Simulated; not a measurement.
**A plane-wave run on ThSi2Os2**

Input file of the program:

```yaml
crystal:
  lattice:
    - [-2.11492061, 2.11492061, 4.95199445]
    - [2.11492061, -2.11492061, 4.95199445]
    - [2.11492061, 2.11492061, -4.95199445]
  atoms:
    - { symbol: Si, position: [0.375, 0.375, 0.0] }
    - { symbol: Si, position: [0.625, 0.625, 0.0] }
    - { symbol: Th, position: [0.0, 0.0, 0.0] }
    - { symbol: Os, position: [0.75, 0.25, 0.5] }
    - { symbol: Os, position: [0.25, 0.75, 0.5] }
  symmetry: { tolerance: 0.0003 }
kpoints:
  mp_grid: { grid: [9, 9, 9], shift: [0, 0, 0] }
  band_path:
    path:
      - [0.0, 0.0, 0.0]
      - [0.0, 0.0, 0.5]
      - [0.25, 0.25, 0.25]
      - [0.0, 0.5, 0.0]
      - [0.0, 0.0, 0.0]
      - [0.5, 0.5, -0.5]
      - [0.29560032, 0.70439968, -0.29560032]
      - [-0.29560032, 0.29560032, 0.29560032]
      - [0.0, 0.0, 0.0]
      - [0.0, 0.0, 0.5]
      - [-0.09120063, 0.09120063, 0.5]
    npoints: 6
magnetization:
  spin_polarized: false
scf:
  occupations: { method: tetrahedron }
  lower_state_search: "off"
  max_iter: 200
hamiltonian:
  pseudopotentials: { kind: paw }
  xc: r2scan
basis:
  ecutwfc: 500
  fft_grid_basis: typed
output:
  forces: true
  stress: true
  eigenvalues: true
  bader: true
  populations: true
  elf: true
  write_potential: true
  volumetric_format: npy
  dos:
    e_range: [-12, 8]
    de: 0.05
    projected: { site_lists: { Os: [Os], Si: [Si], Th: [Th] } }
checkpoint:
  read: saved_state
```

The run starts from an earlier solution of this cell. 

Output (shortened):

```
Pseudopotentials: kind: paw
Pseudopotential: Si, paw, valence charge 4, recommended cutoff 500 eV (meta_gga), Si.paw
Pseudopotential: Th, paw, valence charge 12, recommended cutoff 500 eV (meta_gga), Th.paw
Pseudopotential: Os, paw, valence charge 16, recommended cutoff 500 eV (meta_gga), Os.paw
Functional definition: r2SCAN
  exchange = r2scan_x(k0 = k0, k1 = k1, a1 = a1)
  correlation = r2scan_c
Crystal: 5 atoms, lattice volume = 88.599 Å³
Basis set: ecut = 500 eV, 2259 PW (Γ), exchange–correlation on 180×180×180 points (64 copies of the dense FFT grid, shifted against one another)
Bands: 32, of which v1, the nominal top of the filled ones, is band 26 counted from 1 (25 counted from 0)
Symmetry: 16 space group operations
Space group: I4/mmm (ITA 139), of the structure as read, at distance tolerance 1.3e-3 Å
k-points: 75 of 729
Initial density: read from a saved state, or passed on in memory by an earlier SCF of this step, an earlier step, the calling program or the single point that the run made first
Functional: x = r2scan, c = r2scan; τ floored in thin density (d = 2e-4 eV/Å³)
SCF iter   1: F=—  Δρ=1.44e-3  dr2=3.98e-3  dr2_τ=8.92e-4
SCF iter   2: F=—  Δρ=6.65e-4  dr2=5.92e-4  dr2_τ=2.01e-4  defer=1
SCF iter   3: F=—  Δρ=3.21e-4  dr2=2.61e-4  dr2_τ=2.35e-5  defer=1
SCF iter   4: F=—  Δρ=1.18e-4  dr2=9.14e-6  dr2_τ=3.06e-6  defer=2
SCF iter   5: F=—  Δρ=2.93e-5  dr2=1.45e-6  dr2_τ=9.27e-8  defer=1
SCF iter   6: F=-37321.9559 eV  Δρ=6.18e-6  dr2=4.01e-8  dr2_τ=3.98e-9
Free energy (F): -37321.9559 eV
Harris-Foulkes:  -37321.9559 eV  (|F-HF|=3.82e-8)
Internal energy: -37321.9558 eV  (E = F + TS)
E sigma→0 (E₀):  -37321.9559 eV
Entropy (-TS):    0.0000 eV (-0.011 meV/atom)
Fermi energy:    16.7974 eV
--- Forces (eV/Å), atoms counted from 1 ---
  atom   1  Si     0.0000     0.0000    -1.2991
  atom   2  Si     0.0000     0.0000     1.2991
  atom   3  Th     0.0000     0.0000     0.0000
  atom   4  Os     0.0000     0.0000     0.0000
  atom   5  Os     0.0000     0.0000     0.0000
--- Stress (GPa, compression-positive) ---
       -5.0767       0.0000       0.0000
        0.0000      -5.0767       0.0000
        0.0000       0.0000      -6.4732
  P = ⅓ Tr σ = -5.5422 GPa (-55.422 kbar)
--- Löwdin populations: 5 sites ---
  site symbol       q [e]
     0     Si      4.1036
     1     Si      4.1036
     2     Th     11.8349
     3     Os     15.7527
     4     Os     15.7527
  spilling = 0.0087 (of n_electrons = 52.0000)
--- Bader charges: 5 sites ---
  site symbol  charge [e]  shift [e]
     0     Si      0.3176     0.0124
     1     Si      0.3176     0.0124
     2     Th      1.9252     0.0000
     3     Os     -1.2802     0.0124
     4     Os     -1.2802     0.0124
```

Origin: a database entry at a rescaled volume. Caveats: empty levels are not fully converged; forces and stress under tetrahedra may miss the slope of the energy.

Cost: the run behind this (5 atoms in its input) took 2.1 min of wall time on one thread (processor not recorded). The program was a development build.
